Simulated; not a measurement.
Below is a relaxed structure of KSr₃. The cell was found from a structure generator's guess, not taken from experiment.

Theory: DFT PBE, scalar-relativistic, plane waves, PAW. Cutoff 420 eV, Γ-centred mesh, Gaussian smearing, no spin polarisation.

```yaml
crystal:
  lattice:
    - [8.40298, 0.00000, 0.00000]
    - [-4.20149, 7.27720, 0.00000]
    - [0.00000, 0.00000, 3.92898]
  atoms:
    - { symbol: K, position: [0.00000, 0.00000, 0.50000] }
    - { symbol: Sr, position: [0.50000, 0.00000, 0.50000] }
    - { symbol: Sr, position: [0.00000, 0.50000, 0.50000] }
    - { symbol: Sr, position: [0.50000, 0.50000, 0.50000] }
```

The zero of energy is the elements' standard structures at the same level; no fitted shifts are applied.

Problem. Find its symmetry and describe it.

Solution. P6/mmm (No. 191). Conventional cell: a = 8.403 Å, c = 3.929 Å. K is surrounded by 2 K at 3.93 Å and 6 Sr at 4.20 Å; Sr is surrounded by 2 Sr at 3.93 Å, 2 K at 4.20 Å and 4 Sr at 4.20 Å.

Problem. What is its formation energy per atom?

Solution. +0.25 eV/atom. A positive value: parting into the elements would lower its energy.

Problem. Is it a metal?

Solution. Yes, bands cross the Fermi level on the 6×6×12 mesh.

The last run used a 6×6×12 mesh (in the run's order of axes) for its 4-atom cell and Gaussian smearing of 0.10 eV. A structure relaxed within its symmetry needn't be a true minimum.

Wall time of the runs with 4 atoms in the input, where recorded: PBE single point, 5 s; PBE cell relaxation (2 runs), 71 to 78 s each. They ran on one thread of Intel Xeon Platinum 8259CL (Skylake/Cascade Lake). Launch command: `dft run input.yaml --threads 1 --pin off --max-ram 2560MiB --backend cpu --events-out ev --progress --plain --runs-dir out`. This isn't a like-for-like benchmark. The hosts were shared with other jobs. The program was a development build.
